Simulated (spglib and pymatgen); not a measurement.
Simulated powder pattern, Cu Kα, λ = 1.54184 Å (kinematic, ideal powder, no thermal factors, no anomalous dispersion; the 14 strongest lines at most, above 1 %, up to 2θ = 90°):

| 2θ (°) | I/Imax (%) |
|---|---|
| 28.10 | 27 |
| 29.67 | 47 |
| 30.15 | 24 |
| 31.98 | 40 |
| 39.17 | 42 |
| 41.68 | 100 |
| 46.56 | 51 |
| 49.17 | 21 |
| 51.27 | 39 |
| 52.34 | 17 |
| 53.24 | 32 |
| 54.71 | 25 |
| 56.47 | 30 |
| 77.05 | 18 |

Which structure gives this pattern?
(A) CaF2, Pnma (No. 62), a = 5.9291 Å, b = 3.5636 Å, c = 6.9918 Å, α = β = γ = 90.00°
(B) CaF2, Fm-3m (No. 225), a = b = c = 5.5160 Å, α = β = γ = 90.00°
(C) CaSe, Fm-3m (No. 225), a = b = c = 5.9405 Å, α = β = γ = 90.00°
(D) KF, Fm-3m (No. 225), a = b = c = 5.3088 Å, α = β = γ = 90.00°

A, CaF2, Pnma (No. 62), a = 5.9291 Å, b = 3.5636 Å, c = 6.9918 Å, α = β = γ = 90.00°

Other candidates: CaSe, DFT-relaxed, Materials Project mp-1415; KF, DFT-relaxed, Materials Project mp-463; CaF2, DFT-relaxed, Materials Project mp-2741.

Structure: Materials Project mp-10464, relaxed with DFT. By spglib and pymatgen, symprec 0.01 Å.
